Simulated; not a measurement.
Input and command of a calculation (plane waves; scalar-relativistic PAW potentials unless the input names others):

```yaml
crystal:
  lattice:
    - [0.0, 2.3237206506, 2.3237206506]
    - [2.3237206506, 0.0, 2.3237206506]
    - [2.3237206506, 2.3237206506, 0.0]
  atoms:
    - { symbol: Li, position: [0.0, 0.0, 0.0] }
    - { symbol: Co, position: [0.5, 0.5, 0.5], spin: 1.89 }
basis:
  ecutwfc: 420
kpoints:
  mp_grid: { grid: [20, 20, 20] }
hamiltonian:
  xc: pbe
scf:
  occupations: { method: gaussian, width: 0.1 }
  convergence: { dr2_threshold: 1.0e-14 }
  max_iter: 80
output:
  forces: true
  eigenvalues: true
  stress: true
magnetization:
  spin_polarized: true
```

```bash
dft run input.yaml --threads 1 --pin off --max-ram 2560MiB --backend cpu --events-out ev --progress --plain --runs-dir out
```

Abridged log:
```
Pseudopotentials: kind: paw
Pseudopotential: Li, paw, valence charge 3, recommended cutoff 420 eV (normal)
Pseudopotential: Co, paw, valence charge 17, recommended cutoff 420 eV (normal)
Functional definition: PBE
Crystal: 2 atoms, lattice volume = 25.095 Å³
Basis set: ecut = 420 eV, 531 PW (Γ), exchange–correlation on 48×48×48 points (8 copies of the dense FFT grid, shifted against one another)
Bands: 15, of which v1, the nominal top of the filled ones, is band 10 counted from 1 (9 counted from 0)
Symmetry: 48 space group operations
Space group: Fm-3m (ITA 225), of the structure as read, at distance tolerance 2.9e-5 Å
Magnetic group: BNS 225.116 (UNI 1618), of the structure as read, at distance tolerance 2.9e-5 Å
k-points: 256 of 8000
Initial density: superposition of atomic densities (chi_scale 0.1, normalization cell, long waves kept (reshape's long-wave potential 0.00 eV rms))
Starting moments: Σ|m| = 1.89 μB on 1 of 2 sites
Initial wavefunctions: pseudopotential atomic-orbital guess
Functional: x = pbe(κ = 0.804, μ = 0.21951497), c = pbe(β = 0.06672455)
SCF iter   1: F=—  HF=-5328.435163 eV  |F-HF|=—  |Δ(HF+E_count)|=         —  Δρ=5.13e-2 (↑2.49e-2 ↓5.13e-2) dr2=2.37e-1  dr2_m=2.93e-1  M=1.937 μB ∫|m|=2.153 μB  β_m=0.30  ethr=1.19e-3  ⟨swp⟩=1.0  Hψ=46049  notcnv=0
Mixer restart at iter 1: flushing history
SCF iter   2: F=—  HF=-5328.473846 eV  |F-HF|=—  |Δ(HF+E_count)|=   3.87e-2  Δρ=2.65e-2 (↑2.64e-2 ↓2.65e-2) dr2=6.15e-2  dr2_m=1.04e-1  M=1.855 μB ∫|m|=2.096 μB  β_m=0.47  ethr=1.19e-3  ⟨swp⟩=2.0  Hψ=10118  notcnv=0
SCF iter   3: F=—  HF=-5328.969613 eV  |F-HF|=—  |Δ(HF+E_count)|=         —  Δρ=3.74e-2 (↑2.50e-3 ↓3.74e-2) dr2=1.88e-1  dr2_m=8.34e-2  M=1.902 μB ∫|m|=2.198 μB  β_m=1.00  ethr=3.07e-4  ⟨swp⟩=2.0  Hψ=16596  notcnv=0
Mixer restart at iter 3: flushing history
SCF iter   4: F=—  HF=-5329.613732 eV  |F-HF|=—  |Δ(HF+E_count)|=   6.44e-1  Δρ=1.14e-1 (↑5.60e-2 ↓1.14e-1) dr2=4.65e0  dr2_m=2.12e-1  M=1.561 μB ∫|m|=1.837 μB  β_m=0.47  ethr=2.50e-4  ⟨swp⟩=3.1  Hψ=21006  notcnv=0  defer=168
SCF iter   5: F=—  HF=-5330.441505 eV  |F-HF|=—  |Δ(HF+E_count)|=   8.28e-1  Δρ=1.08e-1 (↑1.08e-1 ↓9.95e-2) dr2=6.28e0  dr2_m=5.86e-3  M=1.755 μB ∫|m|=2.094 μB  β_m=0.31  ethr=2.50e-4  ⟨swp⟩=3.1  Hψ=23841  notcnv=0  defer=149
SCF iter   6: F=—  HF=-5329.147179 eV  |F-HF|=—  |Δ(HF+E_count)|=    1.29e0  Δρ=1.43e-2 (↑1.43e-2 ↓3.30e-3) dr2=2.51e-2  dr2_m=9.80e-3  M=1.686 μB ∫|m|=2.014 μB  β_m=0.46  ethr=2.50e-4  ⟨swp⟩=3.3  Hψ=22640  notcnv=0  defer=194
SCF iter   7: F=—  HF=-5329.136984 eV  |F-HF|=—  |Δ(HF+E_count)|=   1.02e-2  Δρ=8.41e-3 (↑3.66e-3 ↓8.41e-3) dr2=5.89e-3  dr2_m=8.18e-3  M=1.647 μB ∫|m|=1.978 μB  β_m=0.46  ethr=1.25e-4  ⟨swp⟩=2.4  Hψ=16960  notcnv=0  defer=163
SCF iter   8: F=—  HF=-5329.142059 eV  |F-HF|=—  |Δ(HF+E_count)|=   5.08e-3  Δρ=3.81e-3 (↑3.08e-3 ↓3.81e-3) dr2=7.59e-5  dr2_m=2.70e-3  M=1.627 μB ∫|m|=1.964 μB  β_m=0.73  ethr=2.95e-5  ⟨swp⟩=2.0  Hψ=10135  notcnv=0  defer=163
   ...
SCF iter  11: F=—  HF=-5329.142355 eV  |F-HF|=—  |Δ(HF+E_count)|=   1.05e-5  Δρ=3.59e-5 (↑1.29e-5 ↓3.59e-5) dr2=9.34e-8  dr2_m=1.32e-7  M=1.612 μB ∫|m|=1.948 μB  β_m=0.97  ethr=4.19e-8  ⟨swp⟩=2.5  Hψ=11700  notcnv=0  defer=163
SCF iter  12: F=—  HF=-5329.142355 eV  |F-HF|=—  |Δ(HF+E_count)|=   9.72e-8  Δρ=8.94e-6 (↑5.17e-6 ↓8.94e-6) dr2=3.55e-8  dr2_m=2.11e-9  M=1.612 μB ∫|m|=1.948 μB  β_m=0.98  ethr=4.67e-10  ⟨swp⟩=2.1  Hψ=10122  notcnv=0  defer=163
SCF iter  13: F=—  HF=-5329.142355 eV  |F-HF|=—  |Δ(HF+E_count)|=   5.77e-9  Δρ=1.47e-6 (↑1.47e-6 ↓4.41e-7) dr2=5.65e-10  dr2_m=8.89e-11  M=1.612 μB ∫|m|=1.948 μB  β_m=0.98  ethr=1.78e-10  ⟨swp⟩=2.0  Hψ=9927  notcnv=0  defer=163
SCF iter  14: F=—  HF=-5329.142355 eV  |F-HF|=—  |Δ(HF+E_count)|=  1.72e-10  Δρ=3.40e-7 (↑1.16e-7 ↓3.40e-7) dr2=7.27e-12  dr2_m=1.15e-11  M=1.613 μB ∫|m|=1.948 μB  β_m=0.92  ethr=2.82e-12  ⟨swp⟩=2.3  Hψ=11334  notcnv=0  defer=163
SCF iter  15: F=—  HF=-5329.142355 eV  |F-HF|=—  |Δ(HF+E_count)|=  5.46e-12  Δρ=6.38e-8 (↑2.14e-8 ↓6.38e-8) dr2=2.48e-13  dr2_m=4.06e-13  M=1.613 μB ∫|m|=1.948 μB  β_m=0.96  ethr=3.64e-14 (applied; sched 1.00e-12)  ⟨swp⟩=1.8  Hψ=9723  notcnv=0  defer=163
SCF iter  16: F=—  HF=-5329.142355 eV  |F-HF|=—  |Δ(HF+E_count)|=  9.09e-13  Δρ=1.03e-8 (↑2.22e-9 ↓1.03e-8) dr2=1.37e-14  dr2_m=8.64e-15  M=1.613 μB ∫|m|=1.948 μB  β_m=0.98  ethr=1.24e-15 (applied; sched 1.00e-12)  ⟨swp⟩=1.9  Hψ=10877  notcnv=0  defer=163
SCF iter  17: F=—  HF=-5329.142355 eV  |F-HF|=—  |Δ(HF+E_count)|=  9.09e-13  Δρ=4.31e-10 (↑1.82e-10 ↓4.31e-10) dr2=2.04e-17  dr2_m=1.98e-17  M=1.613 μB ∫|m|=1.948 μB  β_m=0.97  ethr=6.84e-17 (applied; sched 1.00e-12)  ⟨swp⟩=2.0  Hψ=10349  notcnv=0  defer=163
SCF iter  18: F=-5329.142355 eV  HF=-5329.142355 eV  |F-HF|=1.82e-12  |Δ(HF+E_count)|=  9.09e-13  Δρ=1.20e-10 (↑8.39e-11 ↓1.20e-10) dr2=4.02e-18  dr2_m=1.73e-18  M=1.613 μB ∫|m|=1.948 μB  ethr=1.00e-12  ⟨swp⟩=2.4  Hψ=19686  notcnv=0
SCF 1 converged in 18 iterations: F = -5329.142355 eV  dr2 = 4.02e-18
SCF converged after 18 iterations
Magnetization: 1.6125 μB (10.8063 up, 9.1937 down)
Absolute magnetization: 1.9477 μB (∫|ρ↑−ρ↓|, with the PAW one-centre terms)
Spin contamination: 0.0856 ħ² per cell (⟨S²⟩ above its minimum at these occupations)
Per-site moments (μB) at R_I (Å): [(-0.04716222, 0.95853476), (1.74078742, 0.95853476)]
Free energy (F): -5329.142355 eV
Harris-Foulkes:  -5329.142355 eV  (|F-HF|=1.82e-12)
Internal energy: -5329.135762 eV  (E = F + TS)
E sigma→0 (E₀):  -5329.139058 eV
Entropy (-TS):   -0.006593 eV (-3.297 meV/atom)
Fermi energy:    8.847752 eV
--- Forces (eV/Å), atoms counted from 1 ---
  atom   1  Li     0.00000000     0.00000000     0.00000000
  atom   2  Co     0.00000000     0.00000000     0.00000000
--- Stress (GPa, compression-positive) ---
        0.008671       0.000000       0.000000
        0.000000       0.008671       0.000000
        0.000000       0.000000       0.008671
  P = ⅓ Tr σ = 0.0087 GPa (0.087 kbar)
```

One setting here is needlessly strict: a threshold far tighter than needed (scf.convergence.dr2_threshold: not typed → 1e-14). It leaves the result as it was and can only cost iterations: the run converged in 18 SCF iterations with an energy at zero smearing within 0.01 meV/atom of the reference's, pressure 0.01 GPa, largest force 0.000 eV/Å, no gap on the mesh. A reference run on usual settings, whose relaxation ended at this geometry, converged, and the end of its own relaxation has pressure 0.01 GPa, largest force 0.000 eV/Å, no gap on the mesh.

It took 11 s on 1 thread of Intel(R) Xeon(R) 6975P-C (Granite Rapids), on a shared host, peak memory 0.49 GiB.